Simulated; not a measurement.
**ZrSiRu, settings compared**

input.yaml:

```yaml
crystal:
  lattice:
    - [3.369147, 5.835533, 0.0]
    - [-3.369147, 5.835533, 0.0]
    - [0.0, 0.0, 3.701636]
  atoms:
    - { symbol: Ru, position: [0.248, 0.752, 0.0] }
    - { symbol: Ru, position: [0.752, 0.0, 0.0] }
    - { symbol: Ru, position: [0.0, 0.248, 0.0] }
    - { symbol: Zr, position: [0.58, 0.42, 0.5] }
    - { symbol: Zr, position: [0.42, 0.0, 0.5] }
    - { symbol: Zr, position: [0.0, 0.58, 0.5] }
    - { symbol: Si, position: [0.0, 0.0, 0.5] }
    - { symbol: Si, position: [0.3333, 0.3334, 0.0] }
    - { symbol: Si, position: [0.6667, 0.6666, 0.0] }
  symmetry: { tolerance: 0.0003 }
kpoints:
  mp_grid: { grid: [3, 3, 5], shift: [0, 0, 0] }
magnetization:
  spin_polarized: false
scf:
  occupations: { method: tetrahedron }
hamiltonian:
  pseudopotentials: { kind: paw }
  xc: r2scan
basis:
  ecutwfc: 500
output:
  forces: true
  stress: true
  eigenvalues: true
```

Launch command:

```bash
dft run input.yaml --threads 1 --pin off --max-ram 2560MiB --backend cpu --events-out ev --progress --plain --runs-dir out
```

Origin of the cell: a database entry, scaled a little.

Output of this run (shortened):

```
SCF iter   1: F=—  HF=-32183.129514 eV  Δρ=1.34e-2  dr2=5.65e-1  dr2_τ=8.67e-2  defer=2
SCF iter   2: F=—  HF=-32183.190623 eV  Δρ=7.14e-3  dr2=5.86e-2  dr2_τ=2.12e-2  defer=24
SCF iter   3: F=—  HF=-32183.189549 eV  Δρ=3.35e-3  dr2=2.91e-2  dr2_τ=9.78e-4  defer=24
SCF iter   4: F=—  HF=-32183.186701 eV  Δρ=9.54e-4  dr2=9.93e-4  dr2_τ=8.30e-5  defer=24
SCF iter   5: F=—  HF=-32183.186717 eV  Δρ=3.97e-4  dr2=5.77e-4  dr2_τ=2.68e-5  defer=24
SCF iter   6: F=—  HF=-32183.186699 eV  Δρ=8.31e-5  dr2=2.40e-5  dr2_τ=2.38e-7  defer=24
SCF iter   7: F=—  HF=-32183.186781 eV  Δρ=1.75e-5  dr2=7.46e-7  dr2_τ=1.73e-8  defer=24
SCF iter   8: F=-32183.186781 eV  HF=-32183.186781 eV  Δρ=3.75e-6  dr2=2.81e-8  dr2_τ=1.14e-9
SCF 1 converged in 8 iterations: F = -32183.186781 eV  dr2 = 2.81e-8
SCF converged after 8 iterations
Stability not checked: this state was not tested for a lower state beside it, because cold or Methfessel-Paxton smearing, or corrected tetrahedra, fill the levels in a way that the test cannot read (fill_not_monotonic; […]
Free energy (F): -32183.186781 eV
Harris-Foulkes:  -32183.186781 eV  (|F-HF|=6.74e-9)
Internal energy: -32183.180400 eV  (E = F + TS)
E sigma→0 (E₀):  -32183.186781 eV
Entropy (-TS):   -0.006381 eV (-0.709 meV/atom)
Fermi energy:    16.353769 eV
--- Per-component energies (eV) ---
  E_band       = -653.722264
  E_kinetic    = 2670.430233
  E_local      = -7234.691534  (includes V_loc(G=0)·N_el)
  E_nonlocal   = 1338.049040
  E_hartree    = 2500.363544
  E_xc         = -1180.781433
  E_vxc        = -1593.211425  (∫ρ·V_xc dr)
  E_paw        = -20907.960194  (= ΣΔE_a)
  E_vpaw       = -935.359689  (= ΣTr[D̂ρ^β])
  E_aug_tail   = 0.000316  (compensation charges beyond the density's cutoff)
  E_vtau       = 100.340413  (kinetic-family band-sum trace: ∫τ·v_τ [+ j·A + Jᵃ·Aᵃ] dr)
  E_ewald      = -9366.933982
  E_core_change = -1.656391  (= ΣΔE_core)
  E_smearing   = -0.006381  (= −TS)
  Σ components = -32183.186781   (vs F -32183.186781, Δ=0.00e0)
--- Forces (eV/Å), atoms counted from 1 ---
[… 4 lines left out …]
  atom   5  Zr    -0.164607    -0.285108     0.000000
  atom   6  Zr    -0.164607     0.285108    -0.000000
  atom   7  Si     0.000000     0.000000     0.000000
  atom   8  Si     0.000000     0.000000    -0.000000
  atom   9  Si     0.000000     0.000000     0.000000
  max |Σ_I F_I| component: 1.43e-16 eV/Å
--- Stress (GPa, compression-positive) ---
       -5.038663       0.000000       0.000000
        0.000000      -5.038663       0.000000
        0.000000       0.000000      -1.094575
  P = ⅓ Tr σ = -3.7240 GPa (-37.240 kbar)
```

The same input was run again with these changes:

1. `hamiltonian.hubbard` default → { sites: [{ species: Zr, l: d, u_eff: 6.0 }], double_counting: amf }; `scf.occupations.method` tetrahedron → tetrahedron_uncorrected
2. `basis.ecutwfc` 500 → "40.4 Ry"
3. `hamiltonian.xc` r2scan → pbesol
4. `hamiltonian.hubbard` default → { sites: [{ species: Ru, l: d, u_eff: 2.0 }], double_counting: fll }; `scf.mixing.preconditioner` default → none

| run | end | SCF iterations | P (GPa) | max force component (eV/Å) | moment (μB) | ΔE(σ→0) (meV/atom) |
| --- | --- | --- | --- | --- | --- | --- |
| base | converged | 8 | -3.72 | 0.529 | – | 0 |
| 1 | converged | 12 | -2.93 | 0.296 | – | – |
| 2 | converged | 8 | -3.73 | 0.529 | – | -0.96 |
| 3 | converged | 7 | -7.17 | 0.532 | – | – |
| 4 | converged | 14 | -3.85 | 0.500 | – | – |

Energies are compared only where functional, datasets, charge and starting cell are the same.

Caveats of the base run: forces and stress under tetrahedra may miss the slope of the energy; no moments, though an odd count or open d shells may carry them; the k mesh is coarse if the cell is a metal.

The base run took 16 s on 1 thread of Intel(R) Xeon(R) Platinum 8259CL CPU @ 2.50GHz (Skylake/Cascade Lake) (shared host), peak memory 0.7 GiB, from the program's own first density.
